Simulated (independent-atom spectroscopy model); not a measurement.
# Angle-resolved photoemission from 2.6 nm Ta on SrTiO₃

Simulated: angle-resolved photoelectron peak ratio of a uniform film on a substrate, with effective attenuation lengths from TPP-2M inelastic mean free paths (nominal band gaps) corrected for elastic scattering by the single-scattering albedo, Dirac-Hartree-Slater cross sections, magic-angle geometry in the dipole approximation. Angles are from the surface normal. Film Ta (15.02 g/cm³) on SrTiO₃ (5.12 g/cm³), photon energy 1253.6 eV, peaks Ta 4d5/2 (film) and O 1s (substrate).

Attenuation lengths: 1.33 nm for the film peak in the film, 1.03 nm for the substrate peak in the film and 1.25 nm in the substrate.

The ratio is R = R∞·[1 − exp(−d/(L_f cos θ))]/exp(−d/(L_s cos θ)), with L_f and L_s the first two lengths and R∞ = 2.868 the ratio of the bulk signals, which holds the third.

```
emission angle (°)  film/substrate ratio
                 0                  30.3
                10                  31.7
                20                  36.4
                30                  46.7
                40                  70.3
                45                  93.8
                50                   136
                55                   222
```
